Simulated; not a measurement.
**Is this Fe₂Pt₃ stable against decomposition?**

The calculation used an electronic-structure code, DFT PBE, scalar-relativistic, plane waves, PAW. All cells share a 420 eV cutoff and Γ-centred k meshes spaced at most about 0.3 Å⁻¹ (about 0.25 or finer for metals, 2π included). Spin is collinear.

The zero of energy is the elements' standard structures at the same level; no fitted shifts are applied.

These are static total energies at zero pressure. These runs have no spin–orbit coupling, which can matter for Pt. Another magnetic order may lie lower.

The competitors are the elements and 4 reference phases of this chemical system (from databases or known types: Fe2Pt, Fe3Pt, FePt, FePt3), relaxed at the same level; other known phases may be missing.

The candidate was reached from: Fe and Pt ordered on bcc sites.

Space group R-3m:H (No. 166). a = 4.376 Å, b = 4.376 Å, c = 13.319 Å, α = 90.00°, β = 90.00°, γ = 120.00°
```tsv
atom	site	symmetry	x	y	z
Fe	6c	3m	0.0000	0.0000	0.2010
Pt	3a	-3m	0.0000	0.0000	0.0000
Pt	6c	3m	0.3333	0.6667	0.0667
```

The lowest competing mixture at this composition:

| phase | space group | source | share of atoms | ΔE_f (eV/atom) |
| --- | --- | --- | --- | --- |
| FePt | P4/mmm (No. 123) | COD | 0.6000 | -0.229 |
| FePt3 | Pm-3m (No. 221) | COD | 0.4000 | -0.194 |

Question: What are the hull's energy here, the candidate's formation energy and its margin?

Answer: The hull lies at -0.215 eV/atom, the weighted sum of the last column. The candidate has -0.024 eV/atom, which is 191 meV/atom above it. The candidate matches no cell in the subsets of the Crystallography Open Database and the Materials Project at hand. It is metastable at best. Shaken at random and relaxed again it fell by 163 meV/atom, so it probably isn't a firm minimum. It carries parallel moments up to 3.1 μB.
